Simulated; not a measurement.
Monolayer As (puckered, Pmna in the vacuum cell, 4 atoms) under equal strain ε along x (the zigzag direction, 3.62 Å unstrained) and y (armchair, 4.77 Å), atoms relaxed, r²SCAN+D4 in a plane-wave PAW code. Strained cells keep four atoms and their symmetry, so the layer can't ripple over longer distances; words on stability below refer to the unstrained layer.

```
ε (%)  tension xx (N/m)  gap on the k-mesh (eV)
-----  ----------------  ----------------------
-4                -4.89                    0.40
-2                -2.18                    0.77
0                  0.00                    1.09
2                     ?                       ?
4                  3.13                    1.17
```

Q: Fit the shown tensions and predict the withheld one.

A: A parabola gives σ = 0.02 + 100.1ε + (-560)ε² N/m, whose slope estimates C11 + C12. At ε = 0.02 that is 1.80 N/m. The run itself gave 1.75 N/m.

Q: Do the same for the gap, with a straight line.

A: E_g = 0.90 + (9.30)ε eV gives 1.09 eV. The run gave 1.31 eV, so a line does not hold over the range.

The layer was cut from a bulk entry of the Materials Project (measured or hypothetical); whether that bulk phase is the ambient one, and whether the layer has been isolated, was not checked. The r²SCAN+D4 relaxation kept the symmetry of its start; whether a distortion lowers the energy is not shown. Spin–orbit coupling is left out wherever it is not named.

Potentials: the later of the program's two PAW sets.
